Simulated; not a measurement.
## Cu as a free-standing sheet: computed properties

Cu:
```xyz
1
Lattice="2.4296 0.0000 0.0000 -1.2148 2.1041 0.0000 0.0000 0.0000 26.0000" Properties=species:S:1:pos:R:3 pbc="T T F"
Cu     0.0000     0.0000    13.0000
```
The layer is periodic in x and y and isolated along z.

Method: DFT-PBE with PAW potentials. Lattice and atoms are relaxed at this level; other levels are named.

Structure:

```
Item                                        Result
-------------------------------------  -----------
In-plane lattice                       a = 2.430 Å
Distance between the outermost nuclei       0.00 Å
```

Electronic structure:

```
Property                Result
--------------------  --------
Electronic character  metallic
Work function          4.88 eV
```

Space group P6/mmm (flat triangular-type). The layer was typed in or built on a layer type; whether it exists free-standing was not checked. It is flat by the symmetry kept. The PBE relaxation kept the symmetry of its start; its stability against distortions is not shown here. The run is not spin-polarised.

Potentials: the later of the program's two PAW sets.
